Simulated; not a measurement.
Yb:
```xyz
4
Lattice="7.2245 0.0000 0.0000 0.0000 7.2245 0.0000 0.0000 0.0000 26.0000" Properties=species:S:1:pos:R:3 pbc="T T F"
Yb     1.3474     4.9596    13.0000
Yb     5.8772     2.2649    13.0000
Yb     2.2649     1.3474    13.0000
Yb     4.9596     5.8772    13.0000
```
The layer is periodic in x and y and isolated along z.

Relaxed with PBE.

All from the unnamed program at the PBE level (PAW), unless another level is named. Give the electronic character.

metallic.

Predict the work function.

2.67 eV.

Space group P4/mbm. The layer was typed in or built on a layer type; whether it exists free-standing was not checked. It is flat by the symmetry kept. Symmetry was held in the PBE relaxation; its stability against distortions is not shown here. The workflow began spin-polarised and lost its moments. The 4f shell is in the valence. No Hubbard U is applied. Spin–orbit coupling is left out wherever it is not named.

Potentials: the later of the program's two PAW sets.
